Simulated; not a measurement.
Li started in the widest void in diamond Si, 65 atoms, charge +1

Level of theory: DFT, PBEsol, PAW, plane waves.

Command:

```sh
dft run in.yaml --threads 2 --pin off --max-ram 30400MiB --runs-dir r --events-out ev --progress --plain --backend cuda --devices 0, --max-vram 18GiB
```

The input less its lattice and atoms:

```yaml
crystal:
  symmetry: { detect: false }
kpoints:
  mp_grid: { grid: [1, 1, 1], shift: [0.25, 0.25, 0.25] }
hamiltonian:
  xc: pbesol
total_charge: 1
scf:
  occupations: { method: fermi_dirac, width: 0.01 }
relax:
  f_tol: 0.03
  max_steps: 80
  escape_saddle: false
  adjacent_minimum: "off"
output:
  forces: true
  eigenvalues: true
  populations: true
  charged_corrections: { epsilon: 11.7 }
  write_density: true
  write_potential: true
  elf: true
  volumetric_format: npy
```

Start:

```
Si Li
1.0
    10.86558    0.00000    0.00000
     0.00000   10.86558    0.00000
     0.00000    0.00000   10.86558
Si Li
64 1
Direct
  0.99863 0.00085 0.99949
  0.00146 0.00374 0.49861
  0.00086 0.49809 0.99889
  0.00038 0.50046 0.49956
  0.50020 0.99729 0.00090
  0.49929 0.00194 0.50304
  0.49968 0.49756 0.99910
  0.50359 0.49756 0.49983
  0.12544 0.12446 0.12183
  0.12559 0.12449 0.62754
  0.12552 0.62310 0.12684
  0.12503 0.62645 0.62324
  0.62792 0.12613 0.12777
  0.62577 0.12614 0.62393
  0.62583 0.62040 0.12441
  0.62477 0.62347 0.62287
  0.25123 0.24999 0.00068
  0.25093 0.25051 0.50216
  0.25250 0.74950 0.00048
  0.25141 0.74702 0.49873
  0.74678 0.24550 0.00029
  0.74647 0.24811 0.50163
  0.75068 0.74753 0.99995
  0.74825 0.75249 0.50226
  0.37632 0.37681 0.12442
  0.37846 0.37336 0.62523
  0.37486 0.87118 0.12806
  0.37493 0.87351 0.62411
  0.87526 0.37830 0.12482
  0.87446 0.37463 0.62199
  0.87332 0.87707 0.12339
  0.87417 0.87387 0.62390
  0.25199 0.99936 0.24760
  0.24948 0.99944 0.75276
  0.24903 0.49872 0.25174
  0.25032 0.50307 0.75089
  0.75041 0.99966 0.24937
  0.75011 0.99717 0.74939
  0.75096 0.49855 0.25004
  0.74983 0.49882 0.74852
  0.37535 0.12213 0.37562
  0.37678 0.12014 0.87619
  0.37418 0.62365 0.37671
  0.37227 0.62411 0.87438
  0.87596 0.12420 0.37847
  0.87773 0.12997 0.87584
  0.87782 0.62459 0.37324
  0.87369 0.62720 0.87302
  0.00041 0.25368 0.24854
  0.99624 0.24758 0.74994
  0.00273 0.75027 0.24750
  0.99939 0.74920 0.75035
  0.49862 0.25095 0.25132
  0.50282 0.24845 0.75279
  0.50114 0.75009 0.25217
  0.50070 0.75045 0.74942
  0.12465 0.37318 0.37449
  0.12437 0.37811 0.87500
  0.12748 0.87699 0.37402
  0.12394 0.87317 0.87633
  0.62640 0.37602 0.37483
  0.62263 0.37413 0.87839
  0.62854 0.87641 0.37301
  0.62399 0.87581 0.87354
  0.37208 0.37162 0.37402
```

Steps:

```json
{"step": "start", "energy less the first (eV)": "0.000", "largest force component (eV/Å)": "0.961"}
{"step": "1", "energy less the first (eV)": "-0.680", "largest force component (eV/Å)": "0.233"}
{"step": "2", "energy less the first (eV)": "-0.720", "largest force component (eV/Å)": "0.045"}
{"step": "3", "energy less the first (eV)": "-0.721", "largest force component (eV/Å)": "0.026"}
```

A structure on the way, about -0.72 eV from the start:

```xyz
65
Lattice="10.8656 0.0000 0.0000 0.0000 10.8656 0.0000 0.0000 0.0000 10.8656" Properties=species:S:1:pos:R:3 pbc="T T T"
Si   10.8655   10.8609   10.8628
Si   10.8580   10.8484    5.4201
Si   10.8578    5.4172   10.8563
Si    0.0017    5.4352    5.4395
Si    5.4239   10.8475   10.8519
Si    5.4415   10.8612    5.4369
Si    5.4392    5.4333    0.0001
Si    5.4904    5.4801    5.4856
Si    1.3598    1.3502    1.3573
Si    1.3190    1.3159    6.8281
Si    1.3240    6.8206    1.3221
Si    1.3601    6.7918    6.7983
Si    6.8268    1.3136    1.3205
Si    6.7972    1.3531    6.7953
Si    6.7998    6.7894    1.3567
Si    6.8360    6.8308    6.8360
Si    2.7118    2.7031   10.8647
Si    2.6704    2.6644    5.4838
Si    2.7209    8.1519   10.8574
Si    2.7137    8.1424    5.4374
Si    8.1580    2.7161   10.8592
Si    8.1526    2.7055    5.4389
Si    8.1528    8.1463   10.8631
Si    8.1621    8.1552    5.4253
Si    4.0764    4.0689    1.3446
Si    4.0802    4.0727    6.8063
Si    4.0784    9.5012    1.3617
Si    4.0767    9.5063    6.7878
Si    9.5114    4.0687    1.3641
Si    9.5100    4.0721    6.7905
Si    9.5114    9.5037    1.3557
Si    9.5127    9.5047    6.7964
Si    2.7140   10.8585    2.7092
Si    2.7220   10.8519    8.1560
Si    2.6717    5.4746    2.6705
Si    2.7138    5.4345    8.1511
Si    8.1593   10.8509    2.7190
Si    8.1531   10.8617    8.1474
Si    8.1540    5.4333    2.7108
Si    8.1604    5.4210    8.1619
Si    4.0761    1.3413    4.0757
Si    4.0769    1.3575    9.5059
Si    4.0811    6.7977    4.0766
Si    4.0790    6.7861    9.5107
Si    9.5087    1.3573    4.0748
Si    9.5091    1.3528    9.5103
Si    9.5119    6.7860    4.0767
Si    9.5133    6.7905    9.5115
Si    0.0035    2.7034    2.7115
Si   10.8568    2.7176    8.1580
Si   10.8591    8.1521    2.7199
Si    0.0001    8.1454    8.1510
Si    5.4840    2.6655    2.6693
Si    5.4409    2.7056    8.1491
Si    5.4411    8.1437    2.7102
Si    5.4252    8.1573    8.1584
Si    1.3455    4.0702    4.0777
Si    1.3654    4.0696    9.5085
Si    1.3675    9.5008    4.0734
Si    1.3585    9.5052    9.5087
Si    6.8099    4.0709    4.0769
Si    6.7902    4.0698    9.5116
Si    6.7922    9.5051    4.0763
Si    6.8010    9.5041    9.5071
Li    4.0782    4.0718    4.0777
```

End:

```xyz
65
Lattice="10.8656 0.0000 0.0000 0.0000 10.8656 0.0000 0.0000 0.0000 10.8656" Properties=species:S:1:pos:R:3 pbc="T T T"
Si   10.8626   10.8566   10.8602
Si   10.8603   10.8515    5.4213
Si   10.8587    5.4169   10.8566
Si    0.0036    5.4313    5.4358
Si    5.4242   10.8503   10.8559
Si    5.4389   10.8618    5.4357
Si    5.4366    5.4298    0.0018
Si    5.4976    5.4886    5.4938
Si    1.3559    1.3468    1.3540
Si    1.3257    1.3206    6.8246
Si    1.3238    6.8224    1.3222
Si    1.3602    6.7884    6.7952
Si    6.8258    1.3189    1.3244
Si    6.7967    1.3510    6.7950
Si    6.7964    6.7867    1.3579
Si    6.8433    6.8376    6.8423
Si    2.7079    2.6999   10.8615
Si    2.6755    2.6699    5.4780
Si    2.7220    8.1515   10.8560
Si    2.7133    8.1431    5.4381
Si    8.1573    2.7155   10.8578
Si    8.1525    2.7041    5.4400
Si    8.1509    8.1432    0.0000
Si    8.1653    8.1581    5.4251
Si    4.0700    4.0654    1.3433
Si    4.0863    4.0751    6.8052
Si    4.0783    9.5004    1.3617
Si    4.0779    9.5052    6.7884
Si    9.5090    4.0702    1.3626
Si    9.5112    4.0720    6.7894
Si    9.5091    9.5033    1.3565
Si    9.5155    9.5070    6.7971
Si    2.7107   10.8565    2.7070
Si    2.7220   10.8521    8.1548
Si    2.6717    5.4753    2.6701
Si    2.7149    5.4326    8.1492
Si    8.1574   10.8514    2.7198
Si    8.1524   10.8602    8.1485
Si    8.1518    5.4317    2.7124
Si    8.1639    5.4200    8.1636
Si    4.0738    1.3399    4.0717
Si    4.0775    1.3562    9.5058
Si    4.0823    6.7982    4.0802
Si    4.0788    6.7843    9.5102
Si    9.5083    1.3564    4.0753
Si    9.5094    1.3533    9.5087
Si    9.5115    6.7845    4.0769
Si    9.5144    6.7925    9.5124
Si   10.8646    2.7007    2.7072
Si   10.8578    2.7162    8.1560
Si   10.8576    8.1519    2.7205
Si    0.0022    8.1434    8.1490
Si    5.4802    2.6696    2.6730
Si    5.4414    2.7046    8.1498
Si    5.4403    8.1431    2.7112
Si    5.4259    8.1588    8.1625
Si    1.3450    4.0667    4.0697
Si    1.3645    4.0704    9.5064
Si    1.3659    9.5004    4.0744
Si    1.3592    9.5041    9.5070
Si    6.8090    4.0735    4.0836
Si    6.7902    4.0710    9.5109
Si    6.7914    9.5046    4.0767
Si    6.8009    9.5061    9.5115
Li    4.0803    4.0727    4.0788
```

The calculation finished and met its thresholds.

Time: 35 s of wall time on one NVIDIA H100 with 2 processor threads, on a host shared with other runs; peak host memory 1.4 GiB.

(1) How much energy did the relaxation gain, and which atom moved most?

The one k point has no symmetry partners, which can distort the end along one axis.

Results:

(1) 0.72 eV in 3 steps, from a start with small random displacements (neighbours that lie too close to an added atom are first pushed off); atom 16 (Si) moved 0.11 Å, the median atom 0.04 Å (drift of the whole cell removed).
